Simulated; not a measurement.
**PaOsGe in the BaPtSb-type structure**

Method: PBEsol, scalar-relativistic; collinear spin; PAW, 420 eV, Γ-centred 8×8×10 mesh, 0.05 eV Gaussian smearing. The datasets are the program's generated set soft_2.

```cif
data_structure
_symmetry_space_group_name_H-M 'P 1'
_symmetry_Int_Tables_number 1
_cell_length_a 4.4138
_cell_length_b 4.4138
_cell_length_c 3.2725
_cell_angle_alpha 90.000
_cell_angle_beta 90.000
_cell_angle_gamma 120.000
_cell_volume 55.21
loop_
_atom_site_label
_atom_site_type_symbol
_atom_site_fract_x
_atom_site_fract_y
_atom_site_fract_z
_atom_site_occupancy
Pa1 Pa 0.00000 0.00000 0.00000 1
Os1 Os 0.66667 0.33333 0.50000 1
Ge1 Ge 0.33333 0.66667 0.50000 1
```

The structure was built from a prototype; whether the compound forms in it isn't claimed.

Magnetic state: non-magnetic, site spin moments none.

Cell and atoms are those of this level's equilibrium.

Path: Γ–M–K–Γ–A–L–H–A | L–M | H–K, with Γ = (0.000, 0.000, 0.000), M = (0.500, 0.000, 0.000), K = (0.333, 0.333, 0.000), A = (0.000, 0.000, 0.500), L = (0.500, 0.000, 0.500), H = (0.333, 0.333, 0.500) in reciprocal vectors of the calculation's cell.

**Question.** Is it a metal or an insulator, and if it has a gap, where are the band edges on this path?

**Answer.** A metal: bands cross the Fermi level.

Levels between -4 and 4 eV from the Fermi level at the path's named points (both spins alike):
```tsv
point	below E_F (eV)	above E_F (eV)
Γ	-1.56 -1.40 -1.40 -0.40 -0.40	1.09 1.48 1.48 1.55 1.77 2.01 2.01
M	-3.68 -3.18 -2.42 -1.54 -1.42 -0.32	0.57 1.12 1.25 1.26 1.43 1.66 1.99 2.52 3.13 3.44 3.58
K	-3.31 -2.72 -2.06 -0.94 -0.80	0.87 0.98 1.06 1.31 1.41 1.48 2.04 2.07 2.36 3.79
A	-3.12 -3.12 -0.02 -0.02	0.47 0.53 1.63 1.69 1.93 1.93 2.92 2.92
L	-3.01 -2.33 -2.04 -0.87 -0.80	0.31 0.89 1.42 1.46 1.48 1.68 1.91 2.08 2.34
H	-3.37 -3.08 -2.10 -1.70 -0.80 -0.11	0.35 0.54 1.22 1.27 1.56 1.74 1.95 2.05 2.11
```

The calculation's cell holds 43 valence electrons, an odd number. Without magnetic order each band takes two, so one stays part-filled and the crystal must be a metal. (Only strong correlation, outside this picture, could make a Mott insulator of it.)

These numbers lack spin–orbit coupling. The run wasn't fully tested for a lower electronic state. The starting moments died out; a magnetic state reached from other starts isn't excluded.

Time and hardware: a run of the calculation behind this (3 atoms in its input, 2 SCF iterations) took 57 s of wall time on 4 threads of Arm Neoverse N1. Command: `dft run input.yaml --threads 4 --pin off --max-ram 4096MiB --backend cpu --events-out ev --progress --plain --runs-dir out`. The host was shared, so the time is rough. The program was a development build.
